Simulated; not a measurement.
BeCo:
```
BeCo
1.0
    2.56609     0.00000     0.00000
    0.00000     2.56609     0.00000
    0.00000     0.00000     2.56609
Be Co
1 1
Direct
  0.00000   0.00000   0.00000
  0.50000   0.50000   0.50000
```
The run started spin-polarised and ended ferromagnetic.

Relaxed with PBEsol.

Problem. Which orbitals make up the states near the Fermi level in DFT-PBEsol with PAW potentials?

Solution. Within 0.5 eV of the Fermi level: Co 3d 90 %. Projections are on Löwdin-orthogonalised atomic valence shells; empty p or d shells of many metals are not among them.

Problem. Tabulate the density of states.

Solution. States/eV per cell of 2 atoms, in 0.25 eV bins, energy from the Fermi level.

| E (eV) | total | Co 3d | Co 4s | Be 2s |
|---|---|---|---|---|
| -7.85 | 0.21 | 0.01 | 0.12 | 0.08 |
| -7.60 | 0.23 | 0.01 | 0.13 | 0.09 |
| -7.35 | 0.25 | 0.01 | 0.14 | 0.09 |
| -7.10 | 0.27 | 0.02 | 0.15 | 0.10 |
| -6.85 | 0.30 | 0.02 | 0.16 | 0.11 |
| -6.60 | 0.33 | 0.03 | 0.17 | 0.11 |
| -6.35 | 0.37 | 0.04 | 0.20 | 0.12 |
| -6.10 | 0.42 | 0.06 | 0.22 | 0.12 |
| -5.85 | 0.42 | 0.07 | 0.21 | 0.12 |
| -5.60 | 0.42 | 0.08 | 0.20 | 0.12 |
| -5.35 | 0.43 | 0.10 | 0.19 | 0.12 |
| -5.10 | 0.45 | 0.12 | 0.17 | 0.13 |
| -4.85 | 0.50 | 0.17 | 0.15 | 0.15 |
| -4.60 | 0.73 | 0.35 | 0.12 | 0.22 |
| -4.35 | 1.41 | 0.88 | 0.07 | 0.39 |
| -4.10 | 1.15 | 0.61 | 0.07 | 0.40 |
| -3.85 | 0.85 | 0.48 | 0.10 | 0.18 |
| -3.60 | 1.30 | 0.84 | 0.17 | 0.15 |
| -3.35 | 1.76 | 1.20 | 0.22 | 0.13 |
| -3.10 | 1.79 | 1.29 | 0.17 | 0.11 |
| -2.85 | 2.20 | 1.82 | 0.08 | 0.09 |
| -2.60 | 2.47 | 2.16 | 0.03 | 0.04 |
| -2.35 | 2.23 | 1.96 | 0.01 | 0.02 |
| -2.10 | 1.64 | 1.39 | 0.00 | 0.02 |
| -1.85 | 1.35 | 1.12 | 0.01 | 0.02 |
| -1.60 | 2.17 | 1.85 | 0.03 | 0.06 |
| -1.35 | 2.44 | 2.18 | 0.03 | 0.06 |
| -1.10 | 2.74 | 2.57 | 0.04 | 0.04 |
| -0.85 | 3.19 | 2.99 | 0.06 | 0.05 |
| -0.60 | 3.70 | 3.44 | 0.08 | 0.06 |
| -0.35 | 3.53 | 3.29 | 0.07 | 0.06 |
| -0.10 | 2.06 | 1.85 | 0.05 | 0.05 |
| 0.15 | 1.54 | 1.37 | 0.04 | 0.05 |
| 0.40 | 0.67 | 0.53 | 0.03 | 0.04 |
| 0.65 | 0.44 | 0.31 | 0.03 | 0.03 |
| 0.90 | 0.38 | 0.25 | 0.03 | 0.03 |
| 1.15 | 0.44 | 0.27 | 0.05 | 0.02 |
| 1.40 | 0.83 | 0.50 | 0.15 | 0.03 |
| 1.65 | 0.99 | 0.58 | 0.19 | 0.04 |
| 1.90 | 0.85 | 0.44 | 0.16 | 0.06 |
| 2.15 | 0.71 | 0.31 | 0.12 | 0.06 |
| 2.40 | 0.62 | 0.24 | 0.10 | 0.06 |
| 2.65 | 0.56 | 0.19 | 0.08 | 0.06 |
| 2.90 | 0.51 | 0.15 | 0.07 | 0.06 |
| 3.15 | 0.46 | 0.13 | 0.06 | 0.05 |
| 3.40 | 0.42 | 0.10 | 0.05 | 0.05 |
| 3.65 | 0.38 | 0.08 | 0.04 | 0.04 |
| 3.90 | 0.35 | 0.07 | 0.03 | 0.03 |
| 4.15 | 0.31 | 0.05 | 0.03 | 0.03 |
| 4.40 | 0.27 | 0.04 | 0.02 | 0.02 |
| 4.65 | 0.24 | 0.03 | 0.02 | 0.02 |

Space group Pm-3m (CsCl type). The first step of the workflow began from a Materials Project structure, measured or hypothetical; the Crystallography Open Database files this formula in space group No. 221, but the cells were not matched. Whether it is the stable phase at ambient conditions was not checked. The cell was relaxed with PBEsol under the symmetry of its start; its stability against distortions is not shown here. Magnetic state: ferromagnetic, the only order run, not a proven ground state. The cell computed holds one magnetic atom, so no antiferromagnetic order was within reach.

Potentials: the later of the program's two PAW sets.
